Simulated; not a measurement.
**HfNb2F and its competing phases**

All numbers below come from DFT PBE, scalar-relativistic, plane waves, PAW. All cells share a 420 eV cutoff and Γ-centred k meshes spaced at most about 0.3 Å⁻¹ (about 0.25 or finer for metals, 2π included). No spin polarisation.

Formation energies are uncorrected and refer to the elements' standard structures at the same level (F₂ as a molecule).

All energies are static (0 K, no zero-point motion). These runs have no spin–orbit coupling, which can matter for Hf. In HfNb2F P4/mmm an odd number of electrons in the primitive cell allows no gap without spin; a larger cell or a magnetic state could open one. A magnetic state wasn't ruled out in cells without spin, among them HfNb2F P4/mmm.


The candidate was reached from: CsHF2 type (P4/mmm).

```xyz
4
Lattice="2.8531 0.0000 0.0000 0.0000 2.8531 0.0000 0.0000 0.0000 8.9708" Properties=species:S:1:pos:R:3 pbc="T T T"
Hf    1.4265    1.4265    4.4854
Nb    0.0000    0.0000    2.1061
Nb    0.0000    0.0000    6.8647
F     0.0000    0.0000    0.0000
```

**Question.** Is it stable, and against what?

**Answer.** Not stable. Its formation energy is -0.542 eV/atom. The lowest competing mixture at this composition is this:

| phase | space group | source | share of atoms | ΔE_f (eV/atom) |
| --- | --- | --- | --- | --- |
| Hf | - | element | 0.1875 | -0.0012 |
| Nb | - | element | 0.5000 | 0.000 |
| HfF4 | C2/c (No. 15) | Materials Project | 0.3125 | -3.710 |

The lowest database cell of Hf (-0.0012) lies slightly below the reference, hence the non-zero entry.

The mixture lies at -1.160 eV/atom, and the candidate lies at least 0.62 eV/atom above it. The candidate matches no cell in the subsets of the Crystallography Open Database and the Materials Project at hand. A phase this far over the hull is unlikely to be made.
